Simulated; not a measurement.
## Mo₂W and its competing phases

All numbers below come from DFT PBE, scalar-relativistic, plane waves, PAW. All cells share a 420 eV cutoff and Γ-centred k meshes spaced at most about 0.3 Å⁻¹ (about 0.25 or finer for metals, 2π included). No spin polarisation.

Formation energies are uncorrected and refer to the elements' standard structures at the same level.

Temperature and zero-point effects are left out. For metals, differences of a few meV/atom aren't resolved. Spin–orbit coupling, which can matter for W, is left out.

The competitors are the elements and 1 reference phase of this chemical system (from databases or known types: MoW), relaxed at the same level; other known phases may be missing.

The candidate was reached from: Mo and W ordered on bcc sites.

```
CELL_PARAMETERS angstrom
4.48102 0.00000 0.00000
-2.24051 3.88068 0.00000
0.00000 0.00000 2.74393
ATOMIC_POSITIONS crystal
Mo 0.33333 0.66667 0.33533
Mo 0.66667 0.33333 0.66467
W 0.00000 0.00000 0.00000
```

The lowest competing mixture at this composition:

| phase | space group | source | share of atoms | ΔE_f (eV/atom) |
| --- | --- | --- | --- | --- |
| Mo | - | element | 0.3333 | 0.000 |
| MoW | Cmmm (No. 65) | Materials Project | 0.6667 | -0.002 |

Problem. What are the hull's energy here, the candidate's formation energy and its margin?

Solution. The hull lies at -0.001 eV/atom, the weighted sum of the last column. The candidate has -0.002 eV/atom, which is level with it within the noise. The candidate matches no cell in the subsets of the Crystallography Open Database and the Materials Project at hand. Checks: no imaginary mode at Γ (other wave vectors untested).
